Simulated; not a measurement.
Ti:
```
CELL_PARAMETERS angstrom
      5.08701     0.00000     0.00000
      0.00000     5.08701     0.00000
      0.00000     0.00000    26.00000
ATOMIC_POSITIONS crystal
  Ti 0.17957 0.67957 0.50000
  Ti 0.82043 0.32043 0.50000
  Ti 0.32043 0.17957 0.50000
  Ti 0.67957 0.82043 0.50000
```
Free-standing layer in the xy plane with vacuum along z and no interaction between images.

Relaxed with PBE. Special points in fractions of this cell's reciprocal vectors: M (0.500, 0.500, 0.000); Γ (0.000, 0.000, 0.000); X (0.000, 0.500, 0.000).

Task: List the band energies nearest the Fermi level at these points for plane-wave PAW PBE.

Result: In eV from the Fermi level; about four levels below and three above (degenerate sets whole), none deeper than 8.9 eV; points with the same levels are listed once.

| k | below | above |
|---|---|---|
| M | -0.29 -0.29 -0.23 -0.23 | 0.91 0.91 1.55 1.55 |
| Γ | -0.91 -0.91 -0.35 -0.26 | 0.21 0.39 0.39 |
| X | -0.54 -0.54 -0.12 -0.12 | 0.15 0.15 0.70 0.70 |

Space group P4/mbm. The layer was typed in or built on a layer type; whether it exists free-standing was not checked. It is flat by the symmetry kept. The cell was relaxed with PBE under the symmetry of its start; whether a distortion lowers the energy is not shown. No spin polarisation was allowed.

Potentials: the later of the program's two PAW sets.
